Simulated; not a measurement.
ZrO$_{2}$:
```cif
data_O8Zr4
_chemical_formula_sum 'Zr4 O8'
_space_group_name_H-M_alt 'Pnma'
_space_group_IT_number 62
_space_group_name_Hall '-P 2ac 2n'
_cell_length_a 7.67455
_cell_length_b 3.44666
_cell_length_c 5.41854
_cell_angle_alpha 90.000
_cell_angle_beta 90.000
_cell_angle_gamma 90.000
loop_
_atom_site_label
_atom_site_type_symbol
_atom_site_symmetry_multiplicity
_atom_site_Wyckoff_symbol
_atom_site_fract_x
_atom_site_fract_y
_atom_site_fract_z
_atom_site_occupancy
Zr1 Zr 4 c 0.33069 0.25000 0.35547 1
O1 O 4 c 0.10994 0.25000 0.10810 1
O2 O 4 c 0.14356 0.25000 0.62992 1
```

Relaxed at zero pressure with plane-wave PAW r²SCAN.

Problem. The volume is lowered by 9 % and shape and atoms relax at that volume. What pressure results, and how do the axes share the change?

Solution. 19.4 GPa; a -2.8 %, b -2.9 %, c -3.5 %; the energy rises by 60 meV/atom.

Problem. The gap sampled on the k-mesh is 4.68 eV before. And after?

Solution. 4.83 eV.

Problem. Give the new structure.

Solution. 
Space group Pnma (No. 62); a = 7.4577 Å, b = 3.3457 Å, c = 5.2274 Å, α = β = γ = 90.00°

| atom | site | symmetry | x | y | z |
|---|---|---|---|---|---|
| Zr | 4c | .m. | 0.3348 | 0.2500 | 0.3382 |
| O | 4c | .m. | 0.1136 | 0.2500 | 0.0953 |
| O | 4c | .m. | 0.1316 | 0.2500 | 0.6051 |

The phase is kept; no other phase was compared at this pressure.

The first step of the workflow began from a Materials Project structure, measured or hypothetical; the Crystallography Open Database copy checked does not list it. It is not the phase usual at ambient conditions (space group No. 14). The r²SCAN relaxation kept the symmetry of its start; its stability against distortions is not shown here. The run is not spin-polarised. Spin–orbit coupling is left out wherever it is not named.

Potentials: the later of the program's two PAW sets.
